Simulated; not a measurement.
SrCeN$_{2}$:
```xyz
4
Lattice="1.8081 1.0439 5.9202 -1.8081 1.0439 5.9202 0.0000 -2.0878 5.9202" Properties=species:S:1:pos:R:3 pbc="T T T"
N      0.0000     0.0000     4.1808
N      0.0000     0.0000    13.5796
Ce     0.0000     0.0000     8.8802
Sr     0.0000     0.0000     0.0000
```

This is the PBEsol-relaxed structure.

Task: All from PBEsol (plane waves, PAW), unless another level is named. Predict the Bader charges.

Result: N -1.61, Ce +1.86, Sr +1.36 e.

Task: What about the Born charges (a third of the trace)?

Result: N -4.00, Ce +5.24, Sr +2.76 e.

Task: Give the electronic dielectric constant ε∞ (DFPT).

Result: 10.4 (xx = yy), 7.78 (zz).

Space group R-3m. The workflow started from an entry of the Crystallography Open Database (COD). Whether it is the stable phase at ambient conditions was not checked. The cell was relaxed with PBEsol under the symmetry of its start; its stability against distortions is not shown here. The workflow began spin-polarised and lost its moments. The 4f shell is in the valence. No Hubbard U is applied. Spin–orbit coupling is left out wherever it is not named.

Potentials: the later of the program's two PAW sets.
